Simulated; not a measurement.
ZnF2:
```
CELL_PARAMETERS angstrom
      4.70266     0.00000     0.00000
      0.00000     4.70266     0.00000
      0.00000     0.00000     3.12760
ATOMIC_POSITIONS crystal
  Zn 0.00000 0.00000 0.00000
  Zn 0.50000 0.50000 0.50000
  F  0.30318 0.30318 0.00000
  F  0.19682 0.80318 0.50000
  F  0.69682 0.69682 0.00000
  F  0.80318 0.19682 0.50000
```

Relaxed with r²SCAN.

**Question.** Decompose the optical modes at the zone centre into irreducible representations, and say which are infrared and Raman allowed.

**Answer.** Point group 4/mmm: Γ_opt = A1g + A2g + A2u + B1g + 2B1u + B2g + Eg + 3Eu. Infrared: A2u, Eu. Raman: A1g, B1g, B2g, Eg.

**Question.** Assign frequencies (DFPT, r²SCAN in a plane-wave PAW code; without the LO–TO term).

**Answer.** B1g 59, B1u 119, Eu 168, Eu 246, Eg 247, A2g 251, A2u 297, A1g 343, B1u 360, Eu 388, B2g 521 cm⁻¹.

Subscripts of B labels follow the axes of the standard setting.

Space group P4_2/mnm (rutile). The r²SCAN relaxation kept the symmetry of its start; phonons on a q-mesh show no instability.

Potentials: the later of the program's two PAW sets.
